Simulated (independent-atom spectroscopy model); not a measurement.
CrAsPd: electron backscattering and penetration

Material: CrAsPd, density 8.16 g/cm³ (from a DFT-relaxed cell). Monte Carlo simulation with 6000 electron tracks, free-atom Dirac elastic cross sections and the Joy-Luo stopping power; no straggling, secondaries or channelling.

Input settings:

```yaml
task: "sem"
elements: ["Cr", "As", "Pd"]
counts: [1, 1, 1]
density: 8.16   # g/cm^3
beam_energy: [2, 25, 50]   # keV
tilt: 0   # deg
```

Beam tilt 0° from the normal.

```
beam (keV)  backscatter coefficient  mean exit energy / beam energy  depth holding 99 % of tracks (nm)  median deposition depth (nm)  radius holding 90 % of exits (nm)
         2                     0.34                            0.71                                 34                            10                                 16
        25                     0.36                            0.72                               1700                           510                                900
        50                     0.34                            0.70                               5300                          1600                               3000
```

Run: 2.3 s of CPU time on 1 thread of Intel(R) Xeon(R) Processor @ 2.60GHz (shared host), peak memory 0.87 GiB.
